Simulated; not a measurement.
# How far is this In2GaP3 from the hull?

Theory: DFT PBE, scalar-relativistic, plane waves, PAW. Settings: cutoff 420 eV, Γ-centred meshes spaced at most about 0.3 Å⁻¹, and about 0.25 Å⁻¹ or finer for metals (2π included), Gaussian smearing. No spin polarisation.

The zero of energy is the elements' standard structures at the same level; no fitted shifts are applied. The references include black phosphorus.

All energies are static (0 K, no zero-point motion). The reference form of P is held partly by dispersion forces, which this level lacks.

The competitors are the elements and 6 reference phases of this chemical system (from databases or known types: GaP, In3Ga, InGa, InGaP2, InP, InP3), relaxed at the same level; other known phases may be missing.

The candidate was reached from: TlAg3Te2 type (Cmmm).

Space group Cmmm (No. 65). a = 3.491 Å, b = 19.946 Å, c = 3.698 Å, α = 90.00°, β = 90.00°, γ = 90.00°
```csv
atom,site,symmetry,x,y,z
In,4j,m2m,0.0000,0.8714,0.5000
Ga,2a,mmm,0.0000,0.0000,0.0000
P,2c,mmm,0.5000,0.0000,0.5000
P,4i,m2m,0.0000,0.7139,0.0000
```

Question: Into what would it decompose?

Answer: Its formation energy is 0.115 eV/atom. The lowest competing mixture at this composition is this:

| phase | space group | source | share of atoms | ΔE_f (eV/atom) |
| --- | --- | --- | --- | --- |
| GaP | F-43m (No. 216) | Materials Project | 0.3333 | -0.432 |
| InP | F-43m (No. 216) | Materials Project | 0.6667 | -0.245 |

The mixture lies at -0.307 eV/atom, and the candidate lies 0.42 eV/atom above it. The candidate matches no cell in the subsets of the Crystallography Open Database and the Materials Project at hand. A phase this far over the hull is unlikely to be made. It holds P–P chains (shortest 2.26 Å).
